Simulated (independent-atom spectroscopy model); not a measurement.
## Neutron scattering length density of ZnCrF₆

Material: ZnCrF₆, density 4.098 g/cm³ (from a DFT-relaxed cell). Computed from tabulated neutron scattering lengths and cross sections; absorption goes as the wavelength, and magnetic scattering is left out.

Input settings:

```yaml
task: "neutron"
elements: ["Zn", "Cr", "F"]
counts: [1, 1, 6]
density: 4.098   # g/cm^3
wavelength: 6.0   # A
hydrogen: "none present"
```

Wavelength 6 Å.

- Scattering length density: 4.61 × 10⁻⁶ Å⁻²
- Critical q: 0.0152 Å⁻¹
- Absorption coefficient: 0.150 cm⁻¹
- Incoherent coefficient: 0.0204 cm⁻¹
- N × coherent cross section (no crystal structure): 0.318 cm⁻¹
- 1/e length, absorption and incoherent: 58.6 mm
- X-ray scattering length density at Cu Kα (rₑNΣf₁, Henke): 32.1 × 10⁻⁶ Å⁻²
